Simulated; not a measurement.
Input file for the program:

Input:
```yaml
crystal:
  lattice:
    - [5.080498171, 0.0, 0.0]
    - [0.0, 5.080498171, 0.0]
    - [0.0, 0.0, 3.4435962957]
  atoms:
    - { symbol: Pb, position: [0.0, 0.0, 0.0] }
    - { symbol: Pb, position: [0.5, 0.5, 0.5] }
    - { symbol: O, position: [0.3079849308, 0.3079849308, 0.0] }
    - { symbol: O, position: [0.6920150692, 0.6920150692, 0.0] }
    - { symbol: O, position: [0.1920150692, 0.8079849308, 0.5] }
    - { symbol: O, position: [0.8079849308, 0.1920150692, 0.5] }
kpoints:
  mp_grid: { grid: [8, 8, 12] }
basis: { xc_grid: 2 }
hamiltonian:
  xc: pbe
  pseudopotentials: { kind: paw }
scf:
  occupations: { method: gaussian, width: 0.05 }
relax:
  f_tol: 0.01
  max_steps: 60
  cell: { stress_tol: 0.015 }
output: { eigenvalues: true }
```

Output (shortened):

```
Pseudopotential: Pb, paw, valence charge 14
Pseudopotential: O, paw, valence charge 6
Functional definition: PBE
Crystal: 6 atoms, lattice volume = 88.884 Å³
Basis set: ecut = 420 eV, 1747 PW (Γ), exchange–correlation on 72×72×48 points (8 copies of the dense FFT grid, shifted against one another)
Bands: 32, of which v1, the nominal top of the filled ones, is band 26 counted from 1 (25 counted from 0)
Symmetry: 16 space group operations
Space group: P42/mnm (ITA 136), of the structure as read, at distance tolerance 4.5e-5 Å
k-points: 105 of 768
SCF iter   1: F=—  HF=-26077.457742 eV  |F-HF|=—  |Δ(HF+E_count)|=         —  Δρ=3.65e-3  dr2=9.14e-3  ethr=1.77e-3  ⟨swp⟩=6.4  Hψ=15083  notcnv=0  defer=5
preconditioner: auto → Kerker (q_TF=auto, 2.495 Å⁻¹)
SCF iter   2: F=—  HF=-26077.458135 eV  |F-HF|=—  |Δ(HF+E_count)|=   3.93e-4  Δρ=1.50e-3  dr2=1.27e-3  ethr=1.76e-5  ⟨swp⟩=2.1  Hψ=7024  notcnv=0  defer=71
SCF iter   3: F=—  HF=-26077.458526 eV  |F-HF|=—  |Δ(HF+E_count)|=   3.90e-4  Δρ=7.20e-4  dr2=5.32e-4  ethr=2.44e-6  ⟨swp⟩=1.0  Hψ=3212  notcnv=0  defer=71
SCF iter   4: F=—  HF=-26077.458758 eV  |F-HF|=—  |Δ(HF+E_count)|=   2.32e-4  Δρ=2.04e-4  dr2=5.50e-5  ethr=1.02e-6  ⟨swp⟩=2.1  Hψ=4497  notcnv=0  defer=71
SCF iter   5: F=—  HF=-26077.458563 eV  |F-HF|=—  |Δ(HF+E_count)|=   1.95e-4  Δρ=5.30e-5  dr2=4.57e-6  ethr=1.06e-7  ⟨swp⟩=2.0  Hψ=4536  notcnv=0  defer=71
SCF iter   6: F=—  HF=-26077.458565 eV  |F-HF|=—  |Δ(HF+E_count)|=   2.11e-6  Δρ=2.09e-5  dr2=6.41e-7  ethr=8.78e-9  ⟨swp⟩=2.1  Hψ=5258  notcnv=0  defer=71
SCF iter   7: F=-26077.458566 eV  HF=-26077.458566 eV  |F-HF|=4.79e-8  |Δ(HF+E_count)|=   4.01e-7  Δρ=5.61e-6  dr2=4.22e-8  ethr=1.92e-10  ⟨swp⟩=10.6  Hψ=17892  notcnv=0
SCF 1 converged in 7 iterations: F = -26077.458566 eV  dr2 = 4.22e-8
relax step   1: F+E_penalty+E_count = -26077.45856576 eV  Δ(F+E_penalty+E_count) = +0.000e0 eV  max|allowed force component| = 1.813e-3 eV/Å  Δτ_max = 0.0000 Å  P = +0.044 GPa  Ω = 88.884 Å³  (7 SCF iters, dr2 threshold 1.00e-7 eV, accepted)
Crystal: 6 atoms, lattice volume = 88.920 Å³
iter 1 solved again at ethr=9.36e-9 eV; its pass at ethr=3.10e-3 eV (dr2=4.87e-6 eV) is discarded
SCF iter   1: F=—  HF=-26077.458671 eV  |F-HF|=—  |Δ(HF+E_count)|=         —  Δρ=7.83e-5  dr2=4.03e-6  ethr=9.36e-9  ⟨swp⟩=2.8  Hψ=18221  notcnv=0
preconditioner: auto → LDOS
SCF iter   2: F=—  HF=-26077.458440 eV  |F-HF|=—  |Δ(HF+E_count)|=   2.31e-4  Δρ=7.89e-5  dr2=4.10e-6  ethr=7.74e-9  ⟨swp⟩=2.5  Hψ=6161  notcnv=0
SCF iter   3: F=—  HF=-26077.458439 eV  |F-HF|=—  |Δ(HF+E_count)|=   1.13e-6  Δρ=1.06e-5  dr2=8.98e-8  ethr=7.74e-9  ⟨swp⟩=2.1  Hψ=4766  notcnv=0
SCF iter   4: F=-26077.458439 eV  HF=-26077.458439 eV  |F-HF|=1.38e-10  |Δ(HF+E_count)|=   2.08e-8  Δρ=1.71e-6  dr2=1.44e-9  ethr=1.07e-11  ⟨swp⟩=5.0  Hψ=17112  notcnv=0
SCF 2 converged in 4 iterations: F = -26077.458439 eV  dr2 = 1.44e-9
relax step   2: F+E_penalty+E_count = -26077.45843924 eV  Δ(F+E_penalty+E_count) = +1.265e-4 eV  max|allowed force component| = 1.108e-3 eV/Å  Δτ_max = 0.0002 Å  P = -0.005 GPa  Ω = 88.920 Å³  energy of the carried Pulay correction = -1.307e-4 eV  (4 SCF …
Crystal: 6 atoms, lattice volume = 88.920 Å³
iter 1 solved again at ethr=5.44e-8 eV; its pass at ethr=3.10e-3 eV (dr2=2.83e-5 eV) is discarded
SCF iter   1: F=—  HF=-26077.458793 eV  |F-HF|=—  |Δ(HF+E_count)|=         —  Δρ=2.68e-5  dr2=1.66e-8  ethr=5.44e-8  ⟨swp⟩=4.3  Hψ=26057  notcnv=0
preconditioner: auto → LDOS
SCF iter   2: F=—  HF=-26077.458575 eV  |F-HF|=—  |Δ(HF+E_count)|=   2.18e-4  Δρ=2.67e-6  dr2=4.44e-9  ethr=3.19e-11  ⟨swp⟩=3.4  Hψ=7973  notcnv=0
SCF iter   3: F=—  HF=-26077.458575 eV  |F-HF|=—  |Δ(HF+E_count)|=   2.72e-9  Δρ=2.03e-6  dr2=3.03e-9  ethr=8.55e-12  ⟨swp⟩=2.5  Hψ=6052  notcnv=0
SCF iter   4: F=—  HF=-26077.458575 eV  |F-HF|=—  |Δ(HF+E_count)|=   1.85e-9  Δρ=7.10e-7  dr2=4.21e-10  ethr=5.82e-12  ⟨swp⟩=2.4  Hψ=4414  notcnv=0
SCF iter   5: F=—  HF=-26077.458575 eV  |F-HF|=—  |Δ(HF+E_count)|=  5.82e-11  Δρ=1.94e-7  dr2=2.59e-11  ethr=1.00e-12  ⟨swp⟩=2.9  Hψ=5983  notcnv=0
SCF iter   6: F=-26077.458575 eV  HF=-26077.458575 eV  |F-HF|=7.28e-12  |Δ(HF+E_count)|=    0.00e0  Δρ=3.08e-8  dr2=5.89e-13  ethr=1.00e-12  ⟨swp⟩=8.2  Hψ=18649  notcnv=0
SCF 3 converged in 6 iterations: F = -26077.458575 eV  dr2 = 5.89e-13
relax step   3: F+E_penalty+E_count = -26077.45857529 eV  Δ(F+E_penalty+E_count) = -1.360e-4 eV  max|allowed force component| = 1.114e-3 eV/Å  Δτ_max = 0.0000 Å  P = -0.002 GPa  Ω = 88.920 Å³  stress off target by 5.12e-3 GPa  SCF on the basis re-selected at …
basis re-selected at this cell: Δ(F+E_penalty+E_count) = -1.360e-4 eV, ΔP = +0.003 GPa vs the last step
the relaxation is at rest under the 16 symmetry operations that the run kept from its start: a minimum is not shown …
SCF converged after 6 iterations
Free energy (F): -26077.458575 eV
Harris-Foulkes:  -26077.458575 eV  (|F-HF|=7.28e-12)
Internal energy: -26077.457628 eV  (E = F + TS)
E sigma→0 (E₀):  -26077.458102 eV
Entropy (-TS):   -0.000947 eV (-0.158 meV/atom)
Fermi energy:    7.274616 eV
--- Per-component energies (eV) ---
  E_band       = -117.315174
  E_kinetic    = 1276.374993
  E_local      = -3526.097322  (includes V_loc(G=0)·N_el)
  E_nonlocal   = 903.211969
  E_hartree    = 1352.847874
  E_xc         = -725.708685
  E_vxc        = -628.769389  (∫ρ·V_xc dr)
  E_paw        = -21465.959834  (= ΣΔE_a)
  E_vpaw       = -847.740625  (= ΣTr[D̂ρ^β])
  E_aug_tail   = 0.009472  (compensation charges beyond the density's cutoff)
  E_ewald      = -3892.136096
  E_smearing   = -0.000947  (= −TS)
  E_closure    =  0.000000  (closes the sum)
  Σ components = -26077.458575   (vs F -26077.458575, Δ=0.00e0)
  [band-id]    e_kinetic+e_local+e_nonlocal+2·e_hartree+e_vxc+e_vpaw+e_augmentation_tail = -117.315155   (vs E_band -117.315174, Δ=1.93e-5)
--- Forces (eV/Å), atoms counted from 1 ---
  atom   1  Pb     0.00000000     0.00000000     0.00000000
  atom   2  Pb     0.00000000     0.00000000     0.00000000
  atom   3  O      0.00111436     0.00111436     0.00000000
  atom   4  O     -0.00111436    -0.00111436     0.00000000
  atom   5  O     -0.00111436     0.00111436     0.00000000
  atom   6  O      0.00111436    -0.00111436     0.00000000
  max |Σ_I F_I| component: 6.94e-18 eV/Å
--- Stress (GPa, compression-positive) ---
       -0.005116       0.000000       0.000000
        0.000000      -0.005116       0.000000
        0.000000       0.000000       0.003253
  P = ⅓ Tr σ = -0.0023 GPa (-0.023 kbar)
--- Band table (eV; the first three rows and the last of 105) ---
  k-point 0: bands = ["-10.6989", "-10.6603", "-9.1045", "-9.1045", "-8.2239", "-8.0699", "-8.0381", "-8.0381", "-7.8877", "-7.8019", "-7.7692", "-7.7422", "-7.7422", "-5.8241", "-0.6266", "4.1231", "4.1508", "4.1508", "4.9674", "5.3584", "5.5786", "6.5535", …
  k-point 1: bands = ["-10.6484", "-10.6236", "-9.2705", "-9.2705", "-8.2135", "-8.0532", "-7.8839", "-7.8634", "-7.8634", "-7.7995", "-7.7695", "-7.7233", "-7.7233", "-5.8723", "-0.6523", "4.1007", "4.2018", "4.2018", "4.2687", "5.3864", "5.7924", "6.3858", …
  k-point 2: bands = ["-10.5198", "-10.5066", "-9.5794", "-9.5794", "-8.1805", "-8.0064", "-7.8732", "-7.7997", "-7.7997", "-7.7914", "-7.7707", "-7.4004", "-7.4004", "-6.0197", "-0.7065", "3.2708", "4.0549", "4.3399", "4.3399", "5.4692", "5.6938", "5.8817", …
  k-point 104: bands = ["-10.3164", "-10.3164", "-9.9287", "-9.9287", "-7.8884", "-7.8884", "-7.7933", "-7.7933", "-7.7451", "-7.7451", "-7.3666", "-7.3666", "-6.2556", "-6.2556", "-0.3901", "-0.3901", "3.5366", "3.5366", "5.3580", "5.3580", "5.3750", …
--- Relaxed structure (2 steps of the walk, 2 accepted, 1 SCFs on fresh bases) ---
  F+E_penalty+E_count = -26077.45857529 eV   max|allowed force component| = 1.114e-3 eV/Å   (the final SCF, on the basis selected at the relaxed cell)
  cell:  # Å, volume = 88.9199 Å³
    - [5.081531103866165, 0.0, 0.0]
    - [0.0, 5.081531103866165, 0.0]
    - [0.0, 0.0, 3.443576117567973]
  atoms:
    - { symbol: Pb, position: [0.0, 0.0, 0.0] }
    - { symbol: Pb, position: [0.49999999999999994, 0.49999999999999994, 0.5] }
    - { symbol: O, position: [0.30795078271188825, 0.30795078271188825, 0.0] }
    - { symbol: O, position: [0.6920492172881116, 0.6920492172881116, 0.0] }
    - { symbol: O, position: [0.1920492172881117, 0.8079507827118881, 0.5] }
    - { symbol: O, position: [0.8079507827118881, 0.1920492172881117, 0.5] }
```

Cost: very roughly 50 core-seconds on shared cores.

Space group P4_2/mnm (rutile). The PBE relaxation kept the symmetry of its start. Scalar-relativistic: spin–orbit coupling is off unless named, which matters more the heavier the elements.

Potentials: the later of the program's two PAW sets.

The program is a plane-wave DFT code.
